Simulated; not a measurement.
GaN:
```
GaN
1.0
    5.50919     0.00000     0.00000
    0.00000     5.50919     0.00000
    0.00000     0.00000     5.50919
Ga N
6 6
Direct
  0.25000   0.00000   0.50000
  0.50000   0.25000   0.00000
  0.50000   0.75000   0.00000
  0.75000   0.00000   0.50000
  0.00000   0.50000   0.75000
  0.00000   0.50000   0.25000
  0.25000   0.50000   0.00000
  0.00000   0.25000   0.50000
  0.00000   0.75000   0.50000
  0.75000   0.50000   0.00000
  0.50000   0.00000   0.75000
  0.50000   0.00000   0.25000
```

Relaxed with r²SCAN.

**Question.** Give charges and volumes of the independent atoms from Bader basins, DFT-r²SCAN with PAW potentials.

**Answer.** 

```
atom  Bader charge (e)  Bader volume (Å³)
----  ----------------  -----------------
Ga1              +1.66               10.8
N7               -1.66               16.5
```

Space group Pm-3n. The start of the workflow was typed in or built on a structure type; neither database checked (COD, Materials Project) lists it. It is not the phase usual at ambient conditions (space group No. 186, 216). Symmetry was held in the r²SCAN relaxation; whether a distortion lowers the energy is not shown.

Potentials: the later of the program's two PAW sets.
